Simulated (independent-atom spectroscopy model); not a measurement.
**CuO: ion backscattering**

Material: CuO, density 6.31 g/cm³ (nominal value). Simulated ion backscattering from a thin film (Rutherford cross sections with L'Ecuyer screening, mean atomic weights, no energy loss or resonances); ideal resolution, and atoms about as light as the ion give no peak.

Input settings:

```yaml
task: "rbs"
elements: ["Cu", "O"]
counts: [1, 1]
density: 6.31   # g/cm^3
ion: "H"
ion_energy: 0.3   # MeV
scattering_angle: 165   # deg
```

Conditions: 0.3 MeV ¹H ions, scattering angle 165°.

```
energy (keV)  assignment  relative intensity  kinematic factor  cross section (b/sr)
       234.1           O                 7.6            0.7805                 0.944
       281.9          Cu               100.0            0.9396                  12.3
```

Question: How do the shares of the listed intensity compare with the atomic fractions?

Answer: Cu: 92.9 % of the intensity, 50.0 % of the atoms; O: 7.1 % of the intensity, 50.0 % of the atoms. The Rutherford cross section grows roughly as Z².
